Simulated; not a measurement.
TaSnO3:
```cif
data_O3SnTa
_chemical_formula_sum 'Ta1 Sn1 O3'
_space_group_name_H-M_alt 'P 1'
_space_group_IT_number 1
_cell_length_a 4.02616
_cell_length_b 4.02616
_cell_length_c 4.02296
_cell_angle_alpha 90.000
_cell_angle_beta 90.000
_cell_angle_gamma 90.000
loop_
_space_group_symop_operation_xyz
  'x, y, z'
loop_
_atom_site_label
_atom_site_type_symbol
_atom_site_fract_x
_atom_site_fract_y
_atom_site_fract_z
_atom_site_occupancy
Ta1 Ta 0.50000 0.50000 0.53636 1
Sn1 Sn 0.00000 0.00000 0.06194 1
O1 O 0.00000 0.50000 0.52880 1
O2 O 0.50000 0.00000 0.52880 1
O3 O 0.50000 0.50000 0.03430 1
```

Relaxed with PBEsol.

Q: Decompose the optical modes at the zone centre into irreducible representations, and say which are infrared and Raman allowed.

A: Point group 4mm: Γ_opt = 3A1 + B1 + 4E. Infrared: A1, E. Raman: A1, B1, E.

Q: Assign frequencies (DFPT, plane-wave PAW PBEsol).

A: E 28i, A1 14i, A1 258, E 260, E 271, B1 271, E 554, A1 556 cm⁻¹.

Subscripts of B labels follow the axes of the standard setting.

Space group P4mm. The start of the workflow was typed in or built on a structure type; neither database checked (COD, Materials Project) lists it. COD files the formula under space group No. 221. Whether it is the stable phase at ambient conditions was not checked. Symmetry was held in the PBEsol relaxation; phonons show weakly imaginary modes. The A1 mode at 14i keeps the symmetry, so the constraint does not explain it: either the cell is not at a minimum along this very soft coordinate or the value is numerical noise. The run is not spin-polarised. The volume moved by -17 % from the start of the relaxation. With an odd number of electrons in the cell and no spin polarisation, the count alone makes it a metal. As this level gives no gap, phonon frequencies hold no LO–TO term and depend on the k-mesh and smearing (10×10×10 and Fermi–Dirac, 0.1 eV here). Spin–orbit coupling is left out wherever it is not named.

Potentials: the earlier of the program's two PAW sets. The files were generated under PBE; for other functionals the program regenerates the frozen cores, and for LDA and PBEsol the local potential too.
